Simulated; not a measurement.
Geometry optimisation: input, command and trajectory.

```yaml
crystal:
  lattice:
    - [-6.3694112988, 0.0, 5.5926731954]
    - [6.3694112988, 0.0, 5.5926731954]
    - [0.0, 11.0875936598, 0.0]
  atoms:
    - { symbol: Si, position: [0.375, 0.375, 0.0] }
    - { symbol: Si, position: [0.875, 0.375, 0.5], spin: 0.15 }
    - { symbol: Si, position: [0.875, 0.875, 0.0] }
    - { symbol: Si, position: [0.375, 0.875, 0.5] }
    - { symbol: Si, position: [0.125, 0.125, 0.0] }
    - { symbol: Si, position: [0.625, 0.125, 0.5] }
    - { symbol: Si, position: [0.625, 0.625, 0.0] }
    - { symbol: Si, position: [0.125, 0.625, 0.5], spin: 0.15 }
    - { symbol: Cl, position: [-0.0907192724, 0.5907192724, 0.6039721773] }
    - { symbol: S, position: [0.5907192725, 0.4092807276, 0.8960278227] }
    - { symbol: S, position: [0.5907192725, 0.9092807276, 0.3960278227] }
    - { symbol: S, position: [0.0907192725, 0.9092807276, 0.8960278227] }
    - { symbol: S, position: [0.9092807276, 0.0907192725, 0.1039721773] }
    - { symbol: S, position: [0.4092807275, 0.0907192725, 0.6039721773] }
    - { symbol: S, position: [0.4092807275, 0.5907192724, 0.1039721773] }
    - { symbol: S, position: [0.8407192725, 0.1592807276, 0.6039721773] }
    - { symbol: S, position: [0.3407192725, 0.1592807276, 0.1039721773] }
    - { symbol: S, position: [0.3407192725, 0.6592807276, 0.6039721773] }
    - { symbol: S, position: [0.8407192725, 0.6592807276, 0.1039721773] }
    - { symbol: S, position: [0.1592807276, 0.3407192725, 0.8960278227] }
    - { symbol: S, position: [0.6592807276, 0.3407192725, 0.3960278227] }
    - { symbol: S, position: [0.6592807276, 0.8407192725, 0.8960278227] }
    - { symbol: S, position: [0.1592807276, 0.8407192725, 0.3960278227] }
basis:
  ecutwfc: 420
  xc_grid: 2
kpoints:
  mp_grid: { grid: [2, 2, 2], shift: [0.5, 0.5, 0.5] }
hamiltonian:
  xc: pbe
scf:
  occupations: { method: gaussian, width: 0.02 }
output:
  forces: true
  stress: false
  eigenvalues: true
  populations: true
  write_density: true
  write_potential: true
  elf: true
  volumetric_format: npy
magnetization:
  spin_polarized: true
relax:
  adjacent_minimum: "off"
  f_tol: 0.02
  max_steps: 60
```

```bash
dft run input.yaml --threads 4 --pin off --max-ram 8192MiB --backend cpu --events-out ev --progress --plain --runs-dir out
```

These are results of an electronic-structure code, DFT PBE, scalar-relativistic, plane waves, PAW, not measurements.

The cell holds a point defect: Cl after trading places with the vacancy, neutral.

Of 7 frames 7 are shown, positions in Å and forces in eV/Å; the SCF threshold varies from step to step. The mark taken_back stands on steps that the optimiser undid.

```xyz
23
Lattice="-6.3694 0.0000 5.5927 6.3694 0.0000 5.5927 0.0000 11.0876 0.0000" Properties=species:S:1:pos:R:3:forces:R:3 pbc="T T T" step=1 free_energy_over_end_meV_per_atom=33.89
Si    0.0000    0.0000    4.1945   -0.0040    0.0281    0.0154
Si   -3.1847    5.5438    6.9908   -1.8747   -1.8914    0.4832
Si    0.0000    0.0000    9.7872    0.0228    0.0127    0.0121
Si    3.1847    5.5438    6.9908    0.0853    0.0703   -0.1119
Si    0.0000    0.0000    1.3982   -0.0040    0.0281   -0.0154
Si   -3.1847    5.5438    4.1945    0.0853    0.0703    0.1119
Si    0.0000    0.0000    6.9908    0.0228    0.0127   -0.0121
Si    3.1847    5.5438    4.1945   -1.8747   -1.8914   -0.4832
Cl    4.3404    6.6966    2.7963    2.7874    2.7854    0.0000
S    -1.1557    9.9348    5.5927   -0.0097   -0.0072    0.0033
S     2.0290    4.3910    8.3890   -0.0505   -0.0354    0.0000
S     5.2138    9.9348    5.5927   -0.0097   -0.0072   -0.0033
S    -5.2138    1.1528    5.5927   -0.0124   -0.0114    0.0040
S    -2.0290    6.6966    2.7963    0.0713    0.0632    0.0000
S     1.1557    1.1528    5.5927   -0.0124   -0.0114   -0.0040
S    -4.3404    6.6966    5.5927   -0.0180    0.4165   -0.3847
S    -1.1557    1.1528    2.7963    0.0227   -0.0213    0.0000
S     2.0290    6.6966    5.5927   -0.0180    0.4165    0.3847
S    -1.1557    1.1528    8.3890   -0.0120    0.0031    0.0000
S     1.1557    9.9348    2.7963    0.0067   -0.0081    0.0000
S    -2.0290    4.3910    5.5927    0.4035   -0.0059   -0.3858
S     1.1557    9.9348    8.3890   -0.0113   -0.0106    0.0000
S     4.3404    4.3910    5.5927    0.4035   -0.0059    0.3858
23
Lattice="-6.3694 0.0000 5.5927 6.3694 0.0000 5.5927 0.0000 11.0876 0.0000" Properties=species:S:1:pos:R:3:forces:R:3 pbc="T T T" step=2 free_energy_over_end_meV_per_atom=4.66
Si   -0.0001    0.0011    4.1958   -0.0120   -0.0152    0.0010
Si   -3.2939    5.4330    7.1154   -0.4032   -0.3945   -0.7807
Si    0.0010    0.0010    9.7873   -0.0064   -0.0094    0.0208
Si    3.2066    5.5650    6.9665   -0.0165   -0.0088   -0.1946
Si   -0.0001    0.0011    1.3968   -0.0120   -0.0152   -0.0010
Si   -3.1628    5.5650    4.2188   -0.0165   -0.0088    0.1946
Si    0.0010    0.0010    6.9907   -0.0064   -0.0094   -0.0208
Si    3.0755    5.4330    4.0699   -0.4032   -0.3945    0.7807
Cl    4.4107    6.7665    2.7963    0.6620    0.6567    0.0000
S    -1.1562    9.9353    5.5937    0.0112    0.0152    0.0001
S     2.0582    4.4231    8.3890   -0.0335   -0.0274    0.0000
S     5.2132    9.9353    5.5916    0.0112    0.0152   -0.0001
S    -5.2135    1.1537    5.5926    0.0067    0.0023   -0.0015
S    -2.0166    6.7068    2.7963    0.1239    0.1082    0.0000
S     1.1559    1.1537    5.5927    0.0067    0.0023    0.0015
S    -4.3082    6.6958    5.6421   -0.1960    0.2340   -0.0648
S    -1.1542    1.1523    2.7963   -0.0017    0.0193    0.0000
S     2.0612    6.6958    5.5433   -0.1960    0.2340    0.0648
S    -1.1562    1.1527    8.3890    0.0023    0.0051    0.0000
S     1.1549    9.9359    2.7963    0.0102   -0.0026    0.0000
S    -2.0297    4.4224    5.6416    0.2393   -0.2077   -0.0676
S     1.1537    9.9331    8.3890   -0.0097    0.0090    0.0000
S     4.3397    4.4224    5.5437    0.2393   -0.2077    0.0676
23
Lattice="-6.3694 0.0000 5.5927 6.3694 0.0000 5.5927 0.0000 11.0876 0.0000" Properties=species:S:1:pos:R:3:forces:R:3 pbc="T T T" step=3 free_energy_over_end_meV_per_atom=0.92
Si    0.0002    0.0139    4.1945   -0.0032   -0.0039   -0.0049
Si   -3.3156    5.3971    7.0775   -0.1457   -0.1414   -0.3658
Si    0.0004    0.0148    9.7892   -0.0002   -0.0031   -0.0069
Si    3.2141    5.5583    6.9556   -0.0090   -0.0064    0.0636
Si    0.0002    0.0139    1.3982   -0.0032   -0.0039    0.0049
Si   -3.1553    5.5583    4.2297   -0.0090   -0.0064   -0.0636
Si    0.0004    0.0148    6.9888   -0.0002   -0.0031    0.0069
Si    3.0538    5.3971    4.1078   -0.1457   -0.1414    0.3658
Cl    4.4192    6.7597    2.7963    0.2442    0.2418    0.0000
S    -1.1561    9.9497    5.5921    0.0006    0.0022    0.0005
S     2.0677    4.4209    8.3890   -0.0147   -0.0102    0.0000
S     5.2133    9.9497    5.5932    0.0006    0.0022   -0.0005
S    -5.2123    1.1665    5.5941    0.0044    0.0013   -0.0048
S    -2.0046    6.7003    2.7963    0.0369    0.0267    0.0000
S     1.1571    1.1665    5.5912    0.0044    0.0013    0.0048
S    -4.3351    6.7063    5.6231    0.1482   -0.1295    0.0138
S    -1.1526    1.1689    2.7963    0.0077    0.0015    0.0000
S     2.0343    6.7063    5.5622    0.1482   -0.1295   -0.0138
S    -1.1551    1.1666    8.3890   -0.0075    0.0115    0.0000
S     1.1572    9.9486    2.7963   -0.0067    0.0081    0.0000
S    -2.0058    4.3795    5.6224   -0.1270    0.1419    0.0127
S     1.1513    9.9479    8.3890    0.0041   -0.0021    0.0000
S     4.3636    4.3795    5.5630   -0.1270    0.1419   -0.0127
23
Lattice="-6.3694 0.0000 5.5927 6.3694 0.0000 5.5927 0.0000 11.0876 0.0000" Properties=species:S:1:pos:R:3:forces:R:3 pbc="T T T" step=4 free_energy_over_end_meV_per_atom=0.08
Si   -0.0010    0.0212    4.1949    0.0040    0.0059    0.0035
Si   -3.3369    5.3687    7.0499    0.0526    0.0507    0.0022
Si   -0.0019    0.0209    9.7884    0.0028   -0.0004   -0.0031
Si    3.2183    5.5544    6.9732    0.0227    0.0174    0.0028
Si   -0.0010    0.0212    1.3977    0.0040    0.0059   -0.0035
Si   -3.1511    5.5544    4.2122    0.0227    0.0174   -0.0028
Si   -0.0019    0.0209    6.9896    0.0028   -0.0004    0.0031
Si    3.0325    5.3687    4.1355    0.0526    0.0507   -0.0022
Cl    4.4293    6.7605    2.7963   -0.0795   -0.0792    0.0000
S    -1.1580    9.9570    5.5922   -0.0019    0.0043   -0.0068
S     2.0638    4.4170    8.3890   -0.0224   -0.0227    0.0000
S     5.2114    9.9570    5.5932   -0.0019    0.0043    0.0068
S    -5.2107    1.1700    5.5919   -0.0005    0.0028    0.0041
S    -1.9866    6.6974    2.7963   -0.0036   -0.0002    0.0000
S     1.1587    1.1700    5.5935   -0.0005    0.0028   -0.0041
S    -4.3202    6.6928    5.6073   -0.0543    0.0366    0.0242
S    -1.1481    1.1817    2.7963   -0.0030   -0.0011    0.0000
S     2.0492    6.6928    5.5780   -0.0543    0.0366   -0.0242
S    -1.1561    1.1759    8.3890    0.0003   -0.0020    0.0000
S     1.1559    9.9575    2.7963   -0.0015   -0.0092    0.0000
S    -2.0122    4.3850    5.6070    0.0307   -0.0590    0.0256
S     1.1500    9.9547    8.3890   -0.0029   -0.0022    0.0000
S     4.3572    4.3850    5.5783    0.0307   -0.0590   -0.0256
23
Lattice="-6.3694 0.0000 5.5927 6.3694 0.0000 5.5927 0.0000 11.0876 0.0000" Properties=species:S:1:pos:R:3:forces:R:3 pbc="T T T" step=5 free_energy_over_end_meV_per_atom=0.21 taken_back
Si    0.0048    0.0281    4.1949   -0.0343   -0.0118    0.0037
Si   -3.3397    5.3698    7.0500    0.0156    0.0222    0.0276
Si    0.0039    0.0203    9.7885   -0.0372    0.0036   -0.0011
Si    3.2298    5.5618    6.9723   -0.0654   -0.0537    0.0096
Si    0.0048    0.0281    1.3978   -0.0343   -0.0118   -0.0037
Si   -3.1396    5.5618    4.2131   -0.0654   -0.0537   -0.0096
Si    0.0039    0.0203    6.9896   -0.0372    0.0036    0.0011
Si    3.0297    5.3698    4.1354    0.0156    0.0222   -0.0276
Cl    4.4294    6.7565    2.7963   -0.0580   -0.0598    0.0000
S    -1.1557    9.9641    5.5883    0.0076   -0.0024    0.0170
S     2.0815    4.4187    8.3890   -0.0102    0.0015    0.0000
S     5.2137    9.9641    5.5970    0.0076   -0.0024   -0.0170
S    -5.2109    1.1798    5.5886    0.0167   -0.0135    0.0218
S    -1.9841    6.7139    2.7963    0.0298   -0.0025    0.0000
S     1.1585    1.1798    5.5968    0.0167   -0.0135   -0.0218
S    -4.3266    6.6864    5.6057   -0.0146    0.0699    0.0129
S    -1.1493    1.1816    2.7963    0.0263    0.0261    0.0000
S     2.0428    6.6864    5.5797   -0.0146    0.0699   -0.0129
S    -1.1509    1.1744    8.3890    0.0107   -0.0010    0.0000
S     1.1436    9.9469    2.7963    0.0433    0.0228    0.0000
S    -2.0327    4.3638    5.6102    0.0831   -0.0118    0.0072
S     1.1466    9.9448    8.3890    0.0152    0.0077    0.0000
S     4.3368    4.3638    5.5751    0.0831   -0.0118   -0.0072
23
Lattice="-6.3694 0.0000 5.5927 6.3694 0.0000 5.5927 0.0000 11.0876 0.0000" Properties=species:S:1:pos:R:3:forces:R:3 pbc="T T T" step=6 free_energy_over_end_meV_per_atom=0.02
Si   -0.0015    0.0307    4.1948    0.0017    0.0049    0.0027
Si   -3.3338    5.3624    7.0517    0.0244    0.0221   -0.0087
Si   -0.0027    0.0293    9.7884    0.0003    0.0014    0.0003
Si    3.2201    5.5450    6.9712    0.0098    0.0049    0.0037
Si   -0.0015    0.0307    1.3979    0.0017    0.0049   -0.0027
Si   -3.1493    5.5450    4.2141    0.0098    0.0049   -0.0037
Si   -0.0027    0.0293    6.9896    0.0003    0.0014   -0.0003
Si    3.0356    5.3624    4.1337    0.0244    0.0221    0.0087
Cl    4.4300    6.7478    2.7963   -0.0386   -0.0382    0.0000
S    -1.1606    9.9678    5.5912   -0.0006    0.0016   -0.0017
S     2.0650    4.4075    8.3890   -0.0063   -0.0041    0.0000
S     5.2088    9.9678    5.5941   -0.0006    0.0016    0.0017
S    -5.2106    1.1782    5.5916    0.0001    0.0001    0.0023
S    -1.9856    6.6876    2.7963   -0.0020   -0.0031    0.0000
S     1.1588    1.1782    5.5938    0.0001    0.0001   -0.0023
S    -4.3196    6.6859    5.6094   -0.0216    0.0155    0.0058
S    -1.1482    1.1917    2.7963    0.0004   -0.0002    0.0000
S     2.0498    6.6859    5.5759   -0.0216    0.0155   -0.0058
S    -1.1565    1.1846    8.3890    0.0017   -0.0023    0.0000
S     1.1533    9.9646    2.7963   -0.0001   -0.0058    0.0000
S    -2.0128    4.3705    5.6101    0.0100   -0.0227    0.0054
S     1.1476    9.9614    8.3890   -0.0032   -0.0017    0.0000
S     4.3566    4.3705    5.5753    0.0100   -0.0227   -0.0054
23
Lattice="-6.3694 0.0000 5.5927 6.3694 0.0000 5.5927 0.0000 11.0876 0.0000" Properties=species:S:1:pos:R:3:forces:R:3 pbc="T T T" step=7 free_energy_over_end_meV_per_atom=0.00
Si    0.0020    0.0351    4.1949    0.0003    0.0002    0.0002
Si   -3.3371    5.3602    7.0506    0.0003    0.0011   -0.0043
Si   -0.0004    0.0329    9.7886   -0.0007   -0.0004    0.0003
Si    3.2186    5.5417    6.9711    0.0014   -0.0005    0.0012
Si    0.0020    0.0351    1.3978    0.0003    0.0002   -0.0002
Si   -3.1508    5.5417    4.2142    0.0014   -0.0005   -0.0012
Si   -0.0004    0.0329    6.9894   -0.0007   -0.0004   -0.0003
Si    3.0323    5.3602    4.1347    0.0003    0.0011    0.0043
Cl    4.4252    6.7375    2.7963   -0.0015   -0.0041    0.0000
S    -1.1621    9.9763    5.5905   -0.0001    0.0013   -0.0003
S     2.0592    4.4080    8.3890   -0.0007    0.0012    0.0000
S     5.2073    9.9763    5.5949   -0.0001    0.0013    0.0003
S    -5.2037    1.1782    5.5911    0.0012   -0.0002    0.0006
S    -1.9829    6.6798    2.7963   -0.0005   -0.0018    0.0000
S     1.1657    1.1782    5.5942    0.0012   -0.0002   -0.0006
S    -4.3195    6.6874    5.6084   -0.0005    0.0014    0.0014
S    -1.1398    1.2007    2.7963   -0.0001    0.0019    0.0000
S     2.0500    6.6874    5.5769   -0.0005    0.0014   -0.0014
S    -1.1506    1.1915    8.3890    0.0009    0.0008    0.0000
S     1.1509    9.9628    2.7963   -0.0003    0.0004    0.0000
S    -2.0198    4.3606    5.6102   -0.0003   -0.0016    0.0018
S     1.1446    9.9599    8.3890   -0.0010   -0.0010    0.0000
S     4.3496    4.3606    5.5752   -0.0003   -0.0016   -0.0018
```

Time: 110 s on 4 threads of Arm Neoverse V2 (shared host), peak memory 1.6 GiB.